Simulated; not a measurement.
TePb in space group P6_3/mmc (No. 194; Pb on 2c, Te on 2d) under volume change, the unnamed program at the HSE06 level (PAW), shape and atoms relaxed at each volume.

```json
[
 {"V (Å³/atom)": "39.058", "E − E(relaxed) (meV/atom)": "41.6", "P (GPa)": "3.74"},
 {"V (Å³/atom)": "40.346", "E − E(relaxed) (meV/atom)": "17.6", "P (GPa)": "2.29"},
 {"V (Å³/atom)": "41.633", "E − E(relaxed) (meV/atom)": "4.2", "P (GPa)": "1.07"},
 {"V (Å³/atom)": "42.921", "E − E(relaxed) (meV/atom)": "0.0", "P (GPa)": "0.01"},
 {"V (Å³/atom)": "44.209", "E − E(relaxed) (meV/atom)": "3.5", "P (GPa)": "-0.87"},
 {"V (Å³/atom)": "45.496", "E − E(relaxed) (meV/atom)": "13.6", "P (GPa)": "-1.63"},
 {"V (Å³/atom)": "46.784", "E − E(relaxed) (meV/atom)": "29.3", "P (GPa)": "-2.27"}
]
```

Task: What does a third-order Birch–Murnaghan fit give for V₀, B₀ and B′?

Result: V₀ = 42.94 Å³/atom, B₀ = 32.0 GPa, B′ = 4.4.

The cell is a constructed one: a structure type filled with these elements; neither database checked (COD, Materials Project) lists it. It is not the phase usual at ambient conditions (space group No. 225). The HSE06 relaxation kept the symmetry of its start; its stability against distortions is not shown here. Spin–orbit coupling is left out wherever it is not named.

Potentials: the later of the program's two PAW sets.
